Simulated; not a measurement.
Al (dhcp (α-La type), P6_3/mmc) at seven volumes, plane-wave PAW LDA, shape and atoms relaxed at each. One row is withheld.

```
V (Å³/atom)  P (GPa)
-----------  -------
14.437             ?
14.913          5.93
15.389          2.73
15.865          0.00
16.341         -2.30
16.817         -4.24
17.293         -5.84
```

Fit the shown pressures and predict the withheld one.

P = (3/2)B₀(x^(7/2) − x^(5/2))[1 + (3/4)(B′ − 4)(x − 1)] with x = (V₀/V)^(2/3). Least squares on the six rows gives V₀ = 15.864 Å³/atom, B₀ = 83.0 GPa, B′ = 4.69. At V = 14.437, x = 1.0649 and P = 9.77 GPa. The run itself gave 9.70 GPa.

The first step of the workflow began from a Materials Project structure, measured or hypothetical; the Crystallography Open Database copy checked does not list it. It is not the phase usual at ambient conditions (space group No. 225). Symmetry was held in the LDA relaxation; of distortions, only those at the zone centre were tested.

Potentials: the earlier of the program's two PAW sets. The files were generated under PBE; for other functionals the program regenerates the frozen cores, and for LDA and PBEsol the local potential too.
